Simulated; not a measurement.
A: TiO$_{2}$ (rutile), a = 4.643 Å, b = 4.643 Å, c = 2.964 Å, α = 90.00°, β = 90.00°, γ = 90.00°
B: MgF2 (rutile), a = 4.698 Å, b = 4.698 Å, c = 3.093 Å, α = 90.00°, β = 90.00°, γ = 90.00°
C: MgH2 (rutile), a = b = 4.5173 Å, c = 3.0129 Å, α = β = γ = 90.00°
D: NbAs (NbAs type, space group I4_1md), a = 3.474 Å, b = 3.474 Å, c = 11.749 Å, α = 90.00°, β = 90.00°, γ = 90.00°

Scan: energy over volume and axial ratio (atoms clamped). One method and one kind of scan serve all of them; meshes and ranges differ. All were relaxed with their symmetry unable to fall. At this level the bands of NbAs touch or barely overlap. NbAs is run without spin polarisation. Relaxed NbAs has the space group of a phase filed in the COD or a table of measured cells, and wasn't matched to it further. TiO2 is run without spin polarisation.

Q: Rank these by modulus against c/a change at fixed volume, (3/4V)·∂²E/∂(ln c/a)² (fitted) (lowest first), as PBE (plane waves to 420 eV, PAW, scalar-relativistic) gives it.

A: C (43 GPa), B (59 GPa), D (82 GPa), A (130 GPa)

(Under strain, the slope of the energy per volume gives the stress and its curvature an elastic modulus.)
